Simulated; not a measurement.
# Quadrupolar parameters in CaAsH₅O₆

The cell is a computed structure from the Materials Project (it need not be an observed phase), taken as it stands.

```cif
data_CaAsH5O6
_symmetry_space_group_name_H-M 'Cc'
_symmetry_Int_Tables_number 9
_cell_length_a 6.2360
_cell_length_b 17.2821
_cell_length_c 6.1553
_cell_angle_alpha 90.000
_cell_angle_beta 108.435
_cell_angle_gamma 90.000
loop_
_atom_site_label
_atom_site_type_symbol
_atom_site_symmetry_multiplicity
_atom_site_Wyckoff_symbol
_atom_site_fract_x
_atom_site_fract_y
_atom_site_fract_z
Ca Ca 4 a 0.7157 0.1724 0.8794
H3 H 4 a 0.8199 0.0859 0.3666
H4 H 4 a 0.8130 0.0163 0.7000
H5 H 4 a 0.5751 0.9257 0.7144
H6 H 4 a 0.5268 0.4259 0.2395
H9 H 4 a 0.6820 0.6833 0.6951
As As 4 a 0.3099 0.1801 0.0836
O15 O 4 a 0.7390 0.0725 0.2048
O16 O 4 a 0.8596 0.0724 0.6962
O17 O 4 a 0.5315 0.2401 0.0928
O18 O 4 a 0.5735 0.2700 0.5885
O20 O 4 a 0.3586 0.1019 0.2566
O21 O 4 a 0.2720 0.1406 0.7976
```

One atom of each set is listed; the run and its k-mesh use a cell of 26 atoms with edges of 9.19, 9.19, 6.16 Å.

The numbers come from a DFT calculation (PBE, plane waves and PAW, scalar-relativistic, 420 eV cutoff, Γ-centred 4×4×4 k-points, Fermi–Dirac smearing 0.02 eV).

C_Q = eQV_zz/h, which is 24.18 MHz for Q = 1 b and V_zz = 10²¹ V/m²; η = (V_xx − V_yy)/V_zz.

Ca-43: I = 7/2, Q = -40.80 mb; H-2: I = 1, Q = 2.858 mb; ⁷⁵As: I = 3/2, Q = 311.0 mb; 17O: I = 5/2, Q = -25.58 mb. Q values from Pyykkö, Mol. Phys. 116, 1328 (2018).

```
site  atoms                                                         first shell  V_xx, V_yy, V_zz (10²¹ V/m²)     η  C_Q (MHz)
  Ca      2                                                  6 O at 2.32–2.71 Å             0.45, 2.97, -3.42  0.74       3.38
  H3      2                                   1 O at 0.99 Å; also 1 O at 1.98 Å            -1.60, -1.85, 3.45  0.07      0.239
  H4      2                                   1 O at 1.02 Å; also 1 O at 1.60 Å            -1.03, -1.36, 2.38  0.14      0.165
  H5      2                                   1 O at 1.04 Å; also 1 O at 1.53 Å            -0.77, -1.00, 1.77  0.13      0.122
  H6      2                                   1 O at 0.99 Å; also 1 O at 1.86 Å            -1.51, -1.79, 3.30  0.08      0.228
  H9      2                                   1 O at 1.02 Å; also 1 O at 1.63 Å            -1.16, -1.38, 2.54  0.09      0.175
  As      2                                                  4 O at 1.69–1.83 Å           -2.22, -9.13, 11.35  0.61       85.4
 O15      2   2 H at 0.99–1.04 Å, angle 98°; also 1 H at 1.60 Å, 1 Ca at 2.61 Å            0.27, 9.98, -10.25  0.95       6.34
 O16      2  2 H at 0.99–1.02 Å, angle 108°; also 1 H at 1.98 Å, 1 Ca at 2.39 Å           0.48, 10.89, -11.37  0.92       7.03
 O17      2                  1 As at 1.71 Å; also 1 H at 1.63 Å, 1 Ca at 2.32 Å           -5.41, -8.77, 14.19  0.24      -8.77
 O18      2                            1 As at 1.72 Å; also 2 Ca at 2.41–2.42 Å           -3.78, -9.49, 13.27  0.43      -8.21
 O20      2                                  1 As at 1.69 Å; also 1 H at 1.53 Å           -6.34, -8.35, 14.69  0.14      -9.09
 O21      2   1 H at 1.02 Å, 1 As at 1.83 Å; also 1 H at 1.86 Å, 1 Ca at 2.71 Å            1.32, 9.47, -10.79  0.75       6.68
```

At H3, H4, H5, H6 and H9 V_zz points along its bond to O (within 6°) in each case. At O17, O18 and O20 V_zz points along its bond to As (within 4°) in each case.

The largest force is 0.7 eV/Å, so the atoms aren't at the calculated equilibrium and relaxing them would move these values. The lattice is static: at room temperature water may turn and average the couplings of its hydrogen. Where η is near 1 the sign of V_zz means little.

Timing: the run behind this (26 atoms in its input) took 85 s of wall time on one thread of Arm Neoverse V2. Launch command: `dft run input.yaml --threads 1 --pin off --max-ram 2560MiB --backend cpu --events-out ev --progress --plain --runs-dir out`. The host was shared, so the time is rough. The program was a development build.
